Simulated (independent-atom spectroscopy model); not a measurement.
# Angle-resolved photoemission from 3 nm HfO₂ on SiO₂

Model calculation of the angle-resolved photoelectron peak ratio of a uniform film on a substrate, with effective attenuation lengths from TPP-2M inelastic mean free paths (nominal band gaps) corrected for elastic scattering by the single-scattering albedo, Dirac-Hartree-Slater cross sections, magic-angle geometry in the dipole approximation. Angles are from the surface normal. Film HfO₂ (9.58 g/cm³) on SiO₂ (2.2 g/cm³), photon energy 5414.7 eV, peaks Hf 3d5/2 (film) and Si 1s (substrate).

Attenuation lengths: 4.15 nm for the film peak in the film, 3.98 nm for the substrate peak in the film and 8.08 nm in the substrate.

The ratio is R = R∞·[1 − exp(−d/(L_f cos θ))]/exp(−d/(L_s cos θ)), with L_f and L_s the first two lengths and R∞ = 2.054 the ratio of the bulk signals, which holds the third.

```tsv
emission angle (°)	film/substrate ratio
0	2.25
10	2.30
20	2.46
30	2.78
40	3.36
45	3.82
50	4.49
55	5.49
```
